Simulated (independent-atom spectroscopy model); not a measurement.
X-ray reflectivity of GaN / MgO

Model calculation of the specular X-ray reflectivity by Parratt recursion with Névot-Croce roughness and Henke factors; no beam divergence or background; θ is the grazing angle of incidence, not 2θ. Photon energy 8047.8 eV; layers from the top.

```
layer  density (g/cm³)  thickness (nm)  roughness of its top (nm)
  GaN             6.08            4.79                       0.36
  MgO             3.58       substrate                        0.4
```

```
θ (°)  log₁₀ R
  0.1    -0.01
 0.15    -0.01
  0.2    -0.02
 0.25    -0.03
  0.3    -0.46
 0.35    -0.78
  0.4    -1.02
 0.45    -1.24
  0.5    -1.44
 0.55    -1.63
  0.6    -1.83
 0.65    -2.04
  0.7    -2.25
 0.75    -2.48
  0.8    -2.71
 0.85    -2.96
  0.9    -3.19
 0.95    -3.38
    1    -3.50
 1.05    -3.54
  1.1    -3.53
 1.15    -3.51
  1.2    -3.51
 1.25    -3.51
  1.3    -3.54
 1.35    -3.58
  1.4    -3.64
 1.45    -3.72
  1.5    -3.82
 1.55    -3.94
  1.6    -4.07
 1.65    -4.22
  1.7    -4.38
 1.75    -4.55
  1.8    -4.71
 1.85    -4.84
  1.9    -4.91
 1.95    -4.92
    2    -4.90
 2.05    -4.87
```

The reflectivity stays below one half from 0.3° on. Away from its ends the grid shows 2 minima deeper than 0.02 in log₁₀ R, and log₁₀ R is -4.9 at 2.05°.
